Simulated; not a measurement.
**Does this entry for NaClO₃ lie near equilibrium?**

The cell is a structure deposited in the COD, atoms as given.

Space group P2_13 (No. 198); a = 6.5500 Å.

| site | Wyckoff | site symmetry | x | y | z |
| --- | --- | --- | --- | --- | --- |
| Na | 4a | .3. | 0.0710 | 0.0710 | 0.0710 |
| Cl | 4a | .3. | 0.4290 | 0.4290 | 0.4290 |
| O | 12b | 1 | 0.3010 | 0.4730 | 0.5900 |

One atom of each set is listed.

Computed with an electronic-structure code: DFT, PBE, plane waves and PAW, scalar-relativistic, 420 eV cutoff, Γ-centred 5×5×5 k-points, Fermi–Dirac smearing 0.05 eV.

(1) Do the atoms and the cell lie near the calculated equilibrium?

## Answers

(1) No. The largest force is 14 eV/Å, on atom 5 (Cl: 3 O at 1.38 Å), and the pressure is 32.8 GPa. Such values can come from a cell under pressure, imprecise or misplaced coordinates, missing atoms or a wrong setting of the space group; the run alone doesn't tell which, and gradients calculated on this entry can't be taken for those of the compound at ambient conditions.

Cost: a run of the calculation behind this (20 atoms in its input) took 38 s on one thread of AMD EPYC 7R43 (Zen 3). Launch command: `dft run input.yaml --threads 1 --pin off --max-ram 2560MiB --backend cpu --events-out ev --progress --plain --runs-dir out`. The host was shared with other jobs. The program was a development build.
